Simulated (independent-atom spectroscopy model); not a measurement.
# RhCl₃: microprobe k-ratios

Material: RhCl₃, density 3.983 g/cm³ (from a cell in the Crystallography Open Database). Simulated microprobe data: single-scattering Monte Carlo (8000 tracks, Dirac elastic cross sections, Joy-Luo stopping), k-ratios against notional pure-element standards, absorption on the way out, no fluorescence or Coster-Kronig feeding. H to Be give no line.

Input settings:

```yaml
task: "epma"
elements: ["Rh", "Cl"]
counts: [1, 3]
density: 3.983   # g/cm^3
beam_energy: 5.0   # keV
take_off_angle: 52.5   # deg
```

Beam 5 keV at normal incidence, take-off angle 52.5°.

```
 line  mass share (%)  k-ratio  k / mass fraction  escaping fraction  mean depth (nm)
Rh Lα            49.2    0.421               0.86               0.99               46
Cl Kα            50.8    0.573               1.13               0.99               48
```

Run: 0.14 s of CPU time on 1 thread of Intel(R) Xeon(R) Processor @ 2.60GHz (shared host), peak memory 0.87 GiB. The time includes the standards where they had not yet been cached.
